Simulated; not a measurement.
One crystal and one scan (energy over volume and axial ratio) at two levels, r2SCAN (plane waves to 500 eV, PAW, scalar-relativistic) and PBE (plane waves to 420 eV, PAW, scalar-relativistic), each from its own relaxed cell and on its own mesh. The cell shown is that of r2SCAN.

AlAs (zinc blende)

```
AlAs
1.0
    0.00000     2.83826     2.83826
    2.83826     0.00000     2.83826
    2.83826     2.83826     0.00000
As Al
1 1
Cartesian
  4.25739   4.25739   4.25739
  0.00000   0.00000   0.00000
```

The relaxed cell is deformed in two ways at once: its volume V is scaled, and at that volume it is stretched along z (the c axis of the conventional cell) so that c/a changes. Fractional atomic positions are held.

E stands for the smeared free energy. AlAs was relaxed with its symmetry unable to fall. The PAW data are the program's earlier set. Percentages come from the unrounded values. Both scans cover V/V₀ from 0.960 to 1.040 and (c/a)/(c/a)₀ from 0.880 to 1.120.

Results of r2SCAN:

- Lattice constant a (Å) = 5.677
- Shear modulus C′ = (C11 − C12)/2 (fit, atoms clamped) (GPa) = 31

What does PBE give for the same quantities?


```tsv
quantity	PBE	r2SCAN − PBE
Lattice constant a (Å)	5.728	-0.051 (-0.9 %)
Shear modulus C′ = (C11 − C12)/2 (fit, atoms clamped) (GPa)	27	+4 (+12 %)
```

r2SCAN gives the higher value for: shear modulus C′. r2SCAN gives the lower value for: lattice constant a. Neither level is exact: the differences show how much the result hangs on the functional.

(Under strain, the slope of the energy per volume gives the stress and its curvature an elastic modulus.)
